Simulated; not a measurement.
Phonons of a relaxed structure of PbSe by density-functional perturbation theory (low response-accuracy setting, no LO–TO term) at Γ and zone-boundary points with q components 0 or ½ of the primitive reciprocal vectors. Computed with PBE (plane waves to 420 eV, PAW, scalar-relativistic). Γ-centred k-mesh 8×8×8, Fermi–Dirac smearing 0.05 eV. The values are rounded to 5 cm⁻¹; in metals and narrow-gap cells they move by 10 % and more with mesh and smearing.

```yaml
crystal:
  lattice:
    - [0.00000, 3.10902, 3.10902]
    - [3.10902, 0.00000, 3.10902]
    - [3.10902, 3.10902, 0.00000]
  atoms:
    - { symbol: Pb, position: [0.00000, 0.00000, 0.00000] }
    - { symbol: Se, position: [0.50000, 0.50000, 0.50000] }
```

Space group Fm-3m (No. 225), rock salt type.

| q | wavenumbers (cm⁻¹; i marks imaginary) |
|---|---|
| Γ | 0 (×3), 25 (×3) |
| L (½, 0, 0) | 50 (×2), 95, 115 (×2), 135 |
| X (½, ½, 0) | 30 (×2), 40, 65 (×2), 75 |

What do these wavenumbers say about the structure?

No instability shows at these points (nothing beyond 15i cm⁻¹, the threshold used here). Other wavevectors were not sampled, so this does not prove stability.

No spin polarisation in the result.
